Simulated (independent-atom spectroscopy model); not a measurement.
**X-ray reflectivity of ZnO / CeO₂ / SiO₂**

Calculated: specular X-ray reflectivity by Parratt recursion with Névot-Croce roughness and Henke factors; no beam divergence or background; θ is the grazing angle of incidence, not 2θ. Photon energy 8047.8 eV; layers from the top.

| layer | density (g/cm³) | thickness (nm) | roughness of its top (nm) |
| --- | --- | --- | --- |
| ZnO | 5.23 | 11.2 | 0.7 |
| CeO₂ | 6.92 | 1.85 | 0.62 |
| SiO₂ | 2.2 | substrate | 0.62 |

| θ (°) | log₁₀ R |
| --- | --- |
| 0.1 | -0.01 |
| 0.15 | -0.01 |
| 0.2 | -0.02 |
| 0.25 | -0.06 |
| 0.3 | -0.17 |
| 0.35 | -0.44 |
| 0.4 | -1.09 |
| 0.45 | -2.91 |
| 0.5 | -1.92 |
| 0.55 | -1.66 |
| 0.6 | -1.75 |
| 0.65 | -2.09 |
| 0.7 | -2.80 |
| 0.75 | -4.67 |
| 0.8 | -2.94 |
| 0.85 | -2.64 |
| 0.9 | -2.64 |
| 0.95 | -2.84 |
| 1 | -3.29 |
| 1.05 | -4.29 |
| 1.1 | -4.28 |
| 1.15 | -3.62 |
| 1.2 | -3.46 |
| 1.25 | -3.52 |
| 1.3 | -3.77 |
| 1.35 | -4.29 |
| 1.4 | -5.51 |
| 1.45 | -4.92 |
| 1.5 | -4.43 |
| 1.55 | -4.33 |
| 1.6 | -4.43 |
| 1.65 | -4.73 |
| 1.7 | -5.35 |
| 1.75 | -7.46 |
| 1.8 | -5.69 |
| 1.85 | -5.31 |
| 1.9 | -5.27 |
| 1.95 | -5.44 |
| 2 | -5.85 |
| 2.05 | -6.75 |
| 2.1 | -7.18 |
| 2.15 | -6.35 |
| 2.2 | -6.17 |
| 2.25 | -6.25 |
| 2.3 | -6.57 |
| 2.35 | -7.28 |
| 2.4 | -8.69 |
| 2.45 | -7.23 |
| 2.5 | -6.94 |
| 2.55 | -6.93 |
| 2.6 | -7.14 |
| 2.65 | -7.59 |
| 2.7 | -8.43 |
| 2.75 | -8.16 |
| 2.8 | -7.73 |
| 2.85 | -7.61 |
| 2.9 | -7.68 |
| 2.95 | -7.92 |
| 3 | -8.33 |
| 3.05 | -8.73 |

The reflectivity stays below one half from 0.35° on. Away from its ends the grid shows 8 minima deeper than 0.02 in log₁₀ R, and log₁₀ R is -8.7 at 3.05°.
